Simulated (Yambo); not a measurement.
Yambo run on Cs3Bi (space group Fm-3m, No. 225). The wavefunctions come from this Quantum ESPRESSO step (PBE, PseudoDojo stringent norm-conserving files, scalar-relativistic):

```
&CONTROL
  calculation = 'nscf'
  pseudo_dir = './pseudo'
  outdir = './out'
/
&SYSTEM
  ibrav = 0
  nat = 4
  ntyp = 2
  ecutwfc = 88.0
  ecutrho = 352.0
  occupations = 'fixed'
  force_symmorphic = .true.
  nbnd = 662
/
&ELECTRONS
  conv_thr = 4e-09
  diago_full_acc = .true.
  diago_thr_init = 1e-08
/
ATOMIC_SPECIES
Cs 132.9055 Cs.upf
Bi 208.9804 Bi.upf
CELL_PARAMETERS angstrom
  0.000000000000   4.587935578000   4.587935578000
  4.587935578000   0.000000000000   4.587935578000
  4.587935578000   4.587935578000   0.000000000000
ATOMIC_POSITIONS crystal
Cs   0.250000000000   0.250000000000   0.250000000000
Cs   0.750000000000   0.750000000000   0.750000000000
Cs   0.500000000000   0.500000000000   0.500000000000
Bi   0.000000000000   0.000000000000   0.000000000000
K_POINTS automatic
2 2 2 0 0 0
```

Yambo input:

```
rim_cut
gw0
dyson
el_el_corr
HF_and_locXC
ppa
em1d
RandQpts= 1000000
RandGvec= 1 Ry
EXXRLvcs= 88 Ry
VXCRLvcs= 352 Ry
Chimod= "HARTREE"
% BndsRnXp
 5 | 660 |
%
NGsBlkXp= 12 Ry
% LongDrXp
 1.0 | 1.0 | 1.0 |
%
PPAPntXp= 27.2114 eV
% GbndRnge
 1 | 660 |
%
GTermKind= "BG"
DysSolver= "n"
ExtendOut
% QPkrange
 1 | 1 | 25 | 26 |
 2 | 2 | 25 | 26 |
 3 | 3 | 25 | 26 |
%
```

k points by index: 1 = Γ, 2 = L, 3 = X.

Resulting energies as the program prints them:

```
#    K-point    Band    Eo [eV]    E [eV]    E-Eo [eV]    Vxc [eV]    Vnlxc [eV]    Sc|Eo [eV]    Sc|E [eV]    dSc/dw|Eo [eV]    Re(Z)    Im(Z)
#
    1    25    -0.439765    -1.219813    -0.780047    -9.603508    -11.27466    0.682017    0.891105    -7.292994    0.788632    -0.001649
    1    26    0.491962    0.348533    -0.143429    -7.526690    -4.046576    -3.658452    -3.623543    -6.629741    0.804089    -0.001684
    2    25    -0.510827    -1.288499    -0.777672    -9.399247    -11.02918    0.644496    0.852258    -7.268609    0.789188    -0.002112
    2    26    2.282263    2.206869    -0.075394    -7.745157    -3.484034    -4.355686    -4.336517    -6.936692    0.796860    -0.001790
    3    25    0.000000    -0.761609    -0.761609    -10.10342    -11.75345    0.683984    0.888424    -7.303440    0.788393    -0.001712
    3    26    1.122411    0.984232    -0.138179    -7.249799    -3.488090    -3.933843    -3.899888    -6.694695    0.802548    -0.001701
```
(The two width columns are left out.) Convergence of these settings isn't established.

Spin-orbit coupling is not included.

Geometry relaxed with PBEsol.

The structure is a Materials Project entry; no match was found in the copy of COD used, and its stability was not checked.
